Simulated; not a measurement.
SbSI (space group Pnma)

```
SbSI
1.0
    8.88361     0.00000     0.00000
    0.00000     4.10999     0.00000
    0.00000     0.00000    10.49392
Sb S I
4 4 4
Cartesian
  5.39602   3.08249   3.94043
  3.48759   1.02750   6.55349
  7.92939   1.02750   9.18739
  0.95422   3.08249   1.30653
  7.53315   3.08249   0.41557
  1.35046   1.02750  10.07835
  5.79226   1.02750   5.66253
  3.09135   3.08249   4.83139
  0.13724   3.08249   7.11876
  8.74637   1.02750   3.37516
  4.30457   1.02750   1.87180
  4.57904   3.08249   8.62212
```

The slice is a (001) plane (indices of the conventional cell) through the point (0.485, 0.250, 0.178) (fractional), spanned by u = [010] and v = [100] in vectors of this cell: u (4.11 Å) and v (8.88 Å, at 90° to u). It covers one period; positions are fractions (u, v).

The numbers are results of r2SCAN (plane waves to 500 eV, PAW, scalar-relativistic), not measurements. k mesh 3×7×3. These are valence fields of a PAW run, semicore shells included where kept as valence: close to a nucleus they are smooth pseudo fields. SbSI was relaxed with its symmetry unable to fall. Spin-orbit coupling is left out, though I and Sb are heavy.

Three fields on this plane, each scaled to ten steps between its own extremes (0 low, 9 high; the total valence density on a logarithmic scale, the potential cut 8 eV below its top; x marks points blanked near nuclei; v = 0 in the bottom row):

Map A
```
|xxx89500598xx|
|xxx88400488xx|
|x899720027998|
|9997300003799|
|8751001100157|
|2100157751001|
|0002689986200|
|0015776677510|
|00256xxxx6520|
|0125xxxxxx521|
|2234xxxxxx432|
|44344xxxx4434|
|654333xx33345|
|7653223322356|
|7642112211246|
|6520012210025|
|4310023320013|
|1100135531001|
|0000135531000|
|0000023320000|
|0000000000000|
|3210000000012|
|8752000000257|
|9997300003799|
|x889620026988|
|xxx88300388xx|
|xxx88500588xx|
|xxxx850058xxx|
```

Map B
```
|xxx31000013xx|
|xxx21000012xx|
|x011000000110|
|0000000000000|
|0000011110000|
|0000111111000|
|0001122221100|
|0011221122110|
|00122xxxx2210|
|0013xxxxxx310|
|0013xxxxxx310|
|00147xxxx7410|
|001369xx96310|
|0001367763100|
|0000123321000|
|0000001100000|
|0000000000000|
|0000000000000|
|0000000000000|
|0000000000000|
|0000000000000|
|0000000000000|
|0000000000000|
|0000000000000|
|x100000000001|
|xxx10000001xx|
|xxx20000002xx|
|xxxx100001xxx|
```

Map C
```
|xxx97533579xx|
|xxx86422468xx|
|x987531135789|
|8765321123567|
|5543322223345|
|3323344443323|
|1123567765321|
|1235789987532|
|23468xxxx8643|
|3457xxxxxx754|
|4557xxxxxx755|
|55678xxxx8765|
|666678xx87666|
|6655666666556|
|5554455554455|
|5444445544444|
|3333344443333|
|2222344443222|
|0011234432110|
|0001233332100|
|0000112211000|
|2221111111122|
|5543211112345|
|7765321123567|
|x987532235789|
|xxx86433468xx|
|xxx97533579xx|
|xxxx753357xxx|
```

Q: Assign the maps to these fields: density of the lowest conduction band (whole band as if filled, smooth part); electron localisation function (ELF); valence electron density.

A: A is the electron localisation function (ELF); B is the density of the lowest conduction band (whole band as if filled, smooth part); C is the valence electron density.
